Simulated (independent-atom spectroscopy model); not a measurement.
**Ion backscattering of Sm₂C₃**

Material: Sm₂C₃, density 7.38 g/cm³ (from a DFT-relaxed cell). Simulated ion backscattering from a thin film (Rutherford cross sections with L'Ecuyer screening, mean atomic weights, no energy loss or resonances); ideal resolution, and atoms about as light as the ion give no peak.

Conditions: 2 MeV ⁴He ions, scattering angle 120°.

```
energy (keV)  assignment  relative intensity  kinematic factor  cross section (b/sr)
         704           C                 1.2            0.3518                0.0725
        1846          Sm               100.0            0.9232                  8.74
```
